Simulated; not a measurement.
# antiAuCu3-structured Ac3Ru

Computed with an electronic-structure code (plane waves, PAW, 600 eV cutoff): PBEsol, scalar-relativistic, no spin polarisation, Γ-centred 6×6×6 mesh, 0.05 eV Gaussian smearing. The datasets are the program's generated set soft_2.

```cif
data_structure
_symmetry_space_group_name_H-M 'Pm-3m'
_symmetry_Int_Tables_number 221
_cell_length_a 4.9793
_cell_length_b 4.9793
_cell_length_c 4.9793
_cell_angle_alpha 90.000
_cell_angle_beta 90.000
_cell_angle_gamma 90.000
_cell_volume 123.45
loop_
_atom_site_label
_atom_site_type_symbol
_atom_site_symmetry_multiplicity
_atom_site_Wyckoff_symbol
_atom_site_fract_x
_atom_site_fract_y
_atom_site_fract_z
_atom_site_occupancy
Ac1 Ac 3 c 0.00000 0.50000 0.50000 1
Ru1 Ru 1 a 0.00000 0.00000 0.00000 1
```

The structure was built from a prototype; whether the compound forms in it isn't claimed.

The cell above was scaled in volume, its shape and atoms being fixed by the lattice's symmetry. Energies are counted from the cell above.

Cell and atoms are those of this level's equilibrium.

```json
{"V (Å³/atom)": "29.63", "ΔE (meV/atom)": "8.2", "P (GPa)": "2.2"}
{"V (Å³/atom)": "30.25", "ΔE (meV/atom)": "2.0", "P (GPa)": "1.0"}
{"V (Å³/atom)": "30.86", "ΔE (meV/atom)": "0.0", "P (GPa)": "0.0"}
{"V (Å³/atom)": "31.48", "ΔE (meV/atom)": "1.8", "P (GPa)": "-1.0"}
{"V (Å³/atom)": "32.10", "ΔE (meV/atom)": "?", "P (GPa)": "?"}
```

Fill in the withheld row.

ΔE (meV/atom): 7.1, P (GPa): -1.8.

What do the points give for the equilibrium volume, the bulk modulus and its pressure derivative (third-order Birch–Murnaghan)?

V0 = 30.87 Å³/atom, B0 = 50 GPa, B0′ = 3.9.

B0·V0 = 49.7 GPa × 30.87 Å³ = 9.57 eV/atom sets the scale: near the minimum ΔE ≈ ½ B0 V0 x², with x = V/V0 − 1, and a pressure of 0.5 GPa squeezes the volume by about 1 %. At the ends of the curve: x = −4.0 % predicts 7.7 meV/atom and the run gives 8.2; x = +4.0 % predicts 7.6 meV/atom and the run gives 7.1. The lopsidedness is anharmonic: atoms resist being pushed together more than being pulled apart.

Scalar-relativistic only: spin–orbit splittings of the heavy atoms' levels are missing. The run is a metal.

Cost: 5 of the runs behind this (PBEsol single point; inputs of 4 atoms) needed 17 to 52 s of wall time each (median 19 s), on 4 threads (processor not recorded). Launch command: `dft run input.yaml --threads 4 --pin off --max-ram 4096MiB --backend cpu --events-out ev --progress --plain --runs-dir out`. The program was a development build.
